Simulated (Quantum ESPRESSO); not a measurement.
**Quadrupole interaction in KTaO3 (changed cell)**

```xyz
5
Lattice="4.0348 0.0000 0.0000 0.0000 4.0348 0.0000 0.0000 0.0000 3.9150" Properties=species:S:1:pos:R:3 pbc="T T T"
K      2.0174     2.0174     1.9575
Ta     0.0000     0.0000     0.0000
O      0.0000     2.0174     0.0000
O      2.0174     0.0000     0.0000
O      0.0000     0.0000     1.9575
```
The cell was made here from a computed Materials Project entry: strained by -2 % along the cube axis and by +1 % across it, atoms relaxed (PBE without dispersion, pw.x of a modified build of Quantum ESPRESSO, symmetry kept). The parent is KTaO3 in Pm-3m. Stability against distortions was not tested. The run has no spin polarisation.

Principal values are ordered |Vxx| ≤ |Vyy| ≤ |Vzz|, η = (Vxx − Vyy)/Vzz, and C_Q = eQVzz/h is given by its size. Cores are frozen. Against all-electron runs on small test molecules, this scheme's |Vzz| missed by +10 % on K, −2 to +6 % on O. Ta had no test against all-electron runs. Spin–orbit coupling is left out, a limit on Ta. Static lattice: thermal averaging is not included.

Quadrupole moments taken as inputs (sizes, barn, from the tables of PySCF and pymatgen): ³⁹K 0.0585, ¹⁸¹Ta 3.17, ¹⁷O 0.0256.

Question: What do the calculations give at each independent site (field gradients by the PAW reconstruction of the field gradient on a scalar-relativistic PBE ground state (Quantum ESPRESSO, JTH datasets), 22.5 Ha, k-mesh 6×6×6 through Γ)?

Answer: 
```tsv
site	site symmetry	Vzz (10²¹ V/m²)	η_Q	∣C_Q∣ (MHz)
K (atom 1)	4/mmm	-0.27	0.00	0.38 (³⁹K)
Ta (atom 2)	4/mmm	-15.96	0.00	1220 (¹⁸¹Ta)
O1 (atoms 3, 4)	mmm	2.73	0.29	1.69 (¹⁷O)
O2 (atom 5)	4/mmm	0.90	0.00	0.56 (¹⁷O)
```
